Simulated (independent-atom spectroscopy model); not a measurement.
# Photoelectron survey of TiN

Material: TiN, density 5.22 g/cm³ (nominal value). Simulated survey. Each area is atoms × Dirac-Hartree-Slater cross section × dipole angular factor (unpolarised light) × TPP-2M mean free path, with flat transmission and tabulated elemental binding energies, so there are no chemical shifts. The TPP-2M gap parameter is set to 0, which shortens the paths if the solid is an insulator. Listed are full shells bound by more than 14 eV, with kinetic energy above 150 eV and area above 1 % of the strongest (a doublet is listed only if both partners pass the cuts on binding and kinetic energy, and then whole if its stronger partner passes 1 %); Auger lines and the 2s levels of N, O and F are left out, and shallow levels are bands in real solids.

Conditions: photon energy 1486.7 eV, 60° between source and analyser.

```
binding energy (eV)  assignment  relative intensity
               32.6       Ti 3p                20.5
               58.7       Ti 3s                12.3
              401.6        N 1s                37.9
              453.8    Ti 2p3/2               100.0
              460.2    Ti 2p1/2                51.4
              560.9       Ti 2s                61.3
```
